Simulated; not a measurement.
Starting cell, As (A7 type, space group R-3m):

```
As
1.0
    1.89202     1.09236     3.36884
   -1.89202     1.09236     3.36884
    0.00000    -2.18472     3.36884
As
2
Direct
  0.23031   0.23031   0.23031
  0.76969   0.76969   0.76969
```

In this cell atom 2 (As, nearest neighbour As at 2.535 Å; its periodic images, 3.78 Å or more away, move with it) is moved by s along Cartesian z, unit vector (0.000, 0.000, 1.000); all other atoms and the cell stay fixed.

Level of theory: PBE-D3(BJ) (plane waves to 420 eV, PAW, scalar-relativistic). k mesh 9×9×9 (Γ-centred), Fermi-Dirac smearing 0.05 eV. The energy includes the smearing's −TS. With partly filled bands, energies and forces of such displacements shift with the k mesh and the smearing. As was relaxed with its symmetry unable to fall. The PAW data are the program's earlier set. ΔE is measured from the undisplaced structure. The cell was relaxed on an 11×11×11 mesh, so on this one a force of 0.017 eV/Å along +z remains on atom 2 at s = 0, and ΔE has a small linear part there. Differences of a few meV hold for this mesh only.

| s (Å) | ΔE (meV/cell) |
|---|---|
| -0.250 | 167.3 |
| -0.200 | 120.5 |
| -0.150 | 75.3 |
| -0.100 | 36.9 |
| -0.050 | 10.3 |
| 0.000 | 0.0 |
| 0.050 | 9.4 |
| 0.100 | 40.2 |
| 0.150 | withheld |
| 0.200 | 169.5 |
| 0.250 | 268.0 |

Question: Fit a polynomial form (powers 2, 3, 4) to the given rows and predict ΔE at s = 0.150.

Answer: Least squares on the 10 given rows: ΔE = (3928)·s² + (3177)·s³ + (-7178)·s⁴, in meV/cell with s in Å; root-mean-square residual 1.06 meV/cell. At 0.150 the fit gives 95.5 meV/cell; the calculation gives 93.5 meV/cell, so the interpolation is off by 2.0 (+2.1 %). A miss this small is within reach of the leftover force at s = 0, which a form without a linear term can't follow. The quadratic term alone would give 88.4 meV/cell.

(A displaced cell: forces are minus the slopes of the energy, force constants its curvatures, and phonons follow from these.)
